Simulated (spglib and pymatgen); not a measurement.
**Cs2SnI6 in Fm-3m**

Space group Fm-3m (No. 225); a = b = c = 11.780 Å, α = β = γ = 90.00°

```tsv
atom	site	symmetry	x	y	z
Cs	8c	-43m	0.2500	0.2500	0.2500
Sn	4a	m-3m	0.0000	0.0000	0.0000
I	24e	4m.m	0.0000	0.0000	0.2450
```

### Question
Generate every atomic position in the conventional cell.

### Answer
36 atoms, in fractional coordinates:

```
atom       x       y       z
----  ------  ------  ------
Cs    0.2500  0.2500  0.2500
Cs    0.2500  0.2500  0.7500
Cs    0.2500  0.7500  0.2500
Cs    0.2500  0.7500  0.7500
Cs    0.7500  0.2500  0.2500
Cs    0.7500  0.2500  0.7500
Cs    0.7500  0.7500  0.2500
Cs    0.7500  0.7500  0.7500
Sn    0.0000  0.0000  0.0000
Sn    0.0000  0.5000  0.5000
Sn    0.5000  0.0000  0.5000
Sn    0.5000  0.5000  0.0000
I     0.0000  0.0000  0.2450
I     0.0000  0.0000  0.7550
I     0.0000  0.2450  0.0000
I     0.0000  0.2550  0.5000
I     0.0000  0.5000  0.2550
I     0.0000  0.5000  0.7450
I     0.0000  0.7450  0.5000
I     0.0000  0.7550  0.0000
I     0.2450  0.0000  0.0000
I     0.2450  0.5000  0.5000
I     0.2550  0.0000  0.5000
I     0.2550  0.5000  0.0000
I     0.5000  0.0000  0.2550
I     0.5000  0.0000  0.7450
I     0.5000  0.2450  0.5000
I     0.5000  0.2550  0.0000
I     0.5000  0.5000  0.2450
I     0.5000  0.5000  0.7550
I     0.5000  0.7450  0.0000
I     0.5000  0.7550  0.5000
I     0.7450  0.0000  0.5000
I     0.7450  0.5000  0.0000
I     0.7550  0.0000  0.0000
I     0.7550  0.5000  0.5000
```

Coordinates from mp-27636 of the Materials Project (computed, not measured). (spglib and pymatgen; tolerance 0.01 Å.)
